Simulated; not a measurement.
Here is the system:

Li3Bi:
```xyz
4
Lattice="0.0000 3.3504 3.3504 3.3504 0.0000 3.3504 3.3504 3.3504 0.0000" Properties=species:S:1:pos:R:3 pbc="T T T"
Li     5.0257     5.0257     5.0257
Li     1.6752     1.6752     1.6752
Li     3.3504     3.3504     3.3504
Bi     0.0000     0.0000     0.0000
```

This is the r²SCAN-relaxed structure.

Task: All from r²SCAN in a plane-wave PAW code, unless another level is named. Give the hole effective mass.

Result: 0.11, 0.34, 3.0 mₑ (principal values).

Task: What about the electron effective mass?

Result: 0.26, 0.26, 0.68 mₑ (principal values).

Task: Next, the conduction-band minimum?

Result: at X (3 equivalent valleys).

Space group Fm-3m. The workflow started from a Materials Project entry (that database holds measured and hypothetical structures alike); the Crystallography Open Database copy checked does not list it. With Li and Bi taken as one species the cell has the higher symmetry Im-3m, so it may be an ordered model of a mixed-site phase. Its standing as an ambient phase is unchecked. The cell was relaxed with r²SCAN under the symmetry of its start; whether a distortion lowers the energy is not shown. Spin–orbit coupling is left out wherever it is not named.

Potentials: the later of the program's two PAW sets.

Edges and masses are those of Kohn–Sham bands, whose gap is no quasiparticle gap.
